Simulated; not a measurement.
CsF (rock salt, Fm-3m) at seven volumes, LDA (plane waves, PAW), scaled uniformly. One row is withheld.

| V (Å³/atom) | P (GPa) | gap on the k-mesh (eV) |
|---|---|---|
| 22.324 | 4.08 | 5.16 |
| 23.060 | 2.46 | 5.26 |
| 23.796 | 1.11 | 5.34 |
| 24.532 | -0.01 | 5.40 |
| 25.268 | -0.93 | 5.35 |
| 26.004 | -1.69 | 5.25 |
| 26.740 | ? | ? |

Question: Fit the shown pressures and predict the withheld one.

Answer: P = (3/2)B₀(x^(7/2) − x^(5/2))[1 + (3/4)(B′ − 4)(x − 1)] with x = (V₀/V)^(2/3). Least squares on the six rows gives V₀ = 24.528 Å³/atom, B₀ = 33.8 GPa, B′ = 5.29. At V = 26.740, x = 0.9441 and P = -2.32 GPa. The run itself gave -2.32 GPa.

Question: Do the same for the gap.

Answer: A parabola in y = ln(V/V₀) gives E_g = 5.37 + (-0.3)y + (-29)y² eV; at y = 0.0863 that is 5.14 eV. The run gave 5.15 eV. The close match is partly luck: the gap rises up to about V₀ and then falls almost linearly. Such a kink points to a change of band edge, which a single parabola smooths over, so it shouldn't be trusted further out.

The cell was relaxed with LDA under the symmetry of its start; phonons on a q-mesh show no instability. Spin–orbit coupling is left out wherever it is not named.

Potentials: the later of the program's two PAW sets.
